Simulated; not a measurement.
# Computed properties of NbRu

NbRu:
```yaml
crystal:
  lattice:
    - [0.00000, 2.56725, 2.56725]
    - [2.56725, 0.00000, 2.56725]
    - [2.56725, 2.56725, 0.00000]
  atoms:
    - { symbol: Ru, position: [0.00000, 0.00000, 0.00000] }
    - { symbol: Nb, position: [0.50000, 0.50000, 0.50000] }
```

Space group Fm-3m (No. 225), rock salt; conventional cell a = b = c = 5.1345 Å, α = β = γ = 90.00°.

Method: DFT-PBEsol with PAW potentials. Geometry: relaxed at this level of theory. Other levels are named where they apply.

**Cell and energy**

- Volume per atom: 16.92 Å³
- Density: 9.52 g/cm³
- Formation energy from the elements (no fitted shifts): 0.43 eV/atom

**Electronic structure**

- Electronic character: metallic (no gap)
- Density of states at the Fermi level: 0.67 states/eV per atom (mean over ±0.08 eV)
- Gap with spin–orbit coupling: none (metallic)

**Mechanics**

- Bulk modulus (Birch–Murnaghan fit): 206 GPa
- Pressure derivative B′: 4.3
- Elastic constants (relaxed ions, GPa): C11 = 351, C12 = 134, C44 = -22.8
- Mechanical stability: unstable (C has a negative eigenvalue)

**Phonons**

- Highest zone-centre frequency = 189 cm⁻¹
- Zone-centre stability = no imaginary mode at Γ

The start of the workflow was typed in or built on a structure type; neither database checked (COD, Materials Project) lists it. COD files the formula under space group No. 123, 221, so this cell is another polymorph or a model. Whether it is the stable phase at ambient conditions was not checked. Symmetry was held in the PBEsol relaxation. No spin polarisation was allowed. Its formation energy is positive at this level, so the cell may be metastable or incomplete. As this level gives no gap, shear constants depend on the k-mesh and smearing (Fermi–Dirac, 0.1 eV here). As this level gives no gap, phonon frequencies hold no LO–TO term and depend on the k-mesh and smearing (Fermi–Dirac, 0.1 eV here). The references are the lowest solids computed at this level, not always the standard phases. Scalar-relativistic: spin–orbit coupling is off unless named, which matters more the heavier the elements.

Potentials: the earlier of the program's two PAW sets. The files were generated under PBE; for other functionals the program regenerates the frozen cores, and for LDA and PBEsol the local potential too.
